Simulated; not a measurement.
LiF in space group P6_3/mmc (No. 194; Li on 2d, F on 2c) under volume change, the unnamed program at the PBEsol level (PAW), shape and atoms relaxed at each volume.

```tsv
V (Å³/atom)	E − E(relaxed) (meV/atom)	P (GPa)	gap on the k-mesh (eV)
8.591	[?]	[?]	[?]
8.874	7.0	4.15	7.90
9.157	1.6	1.92	7.74
9.440	0.0	0.00	7.59
9.724	1.5	-1.64	7.44
10.007	[?]	[?]	[?]
10.290	12.1	-4.24	7.18
```

Q: Fill in the missing entries.

A: 
- 8.591, E − E(relaxed) (meV/atom): 16.6
- 8.591, P (GPa): 6.77
- 8.591, gap on the k-mesh (eV): 8.08
- 10.007, E − E(relaxed) (meV/atom): 5.6
- 10.007, P (GPa): -3.04
- 10.007, gap on the k-mesh (eV): 7.31

Q: What does a third-order Birch–Murnaghan fit give for V₀, B₀ and B′?

A: V₀ = 9.44 Å³/atom, B₀ = 58.9 GPa, B′ = 4.2.

Q: How does the gap respond to pressure near equilibrium?

A: dE_g/d ln V ≈ -5.0 eV, so dE_g/dP = −(dE_g/d ln V)/B₀ ≈ 84 meV/GPa (for the gap sampled on this mesh).

The start of the workflow was typed in or built on a structure type; neither database checked (COD, Materials Project) lists it. It is not the phase usual at ambient conditions (space group No. 225). The cell was relaxed with PBEsol under the symmetry of its start; its stability against distortions is not shown here.

Potentials: the earlier of the program's two PAW sets. The files were generated under PBE; for other functionals the program regenerates the frozen cores, and for LDA and PBEsol the local potential too.
